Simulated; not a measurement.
### Question
Monolayer Ti3N2O2 (M3X2T2 MXene-type, P-3m1 in the vacuum cell, 7 atoms) is relaxed with the unnamed program at the PBE level (PAW). What in-plane lattice and thickness result?

### Answer
a = 3.006 Å; 6.81 Å between the outermost nuclei.

Electronic character: metallic. Work function: 5.50 eV. Highest zone-centre frequency: 603 cm^-1. Dynamical stability at Γ: no clearly imaginary mode.

The layer was typed in or built on a layer type; whether it exists free-standing was not checked. Symmetry was held in the PBE relaxation. No spin polarisation was allowed. Without spin polarisation and U, an open-shell compound can come out a false metal. As this level gives no gap, phonon frequencies hold no LO–TO term and depend on the k-mesh and smearing (Fermi–Dirac, 0.1 eV here).

Potentials: the later of the program's two PAW sets.
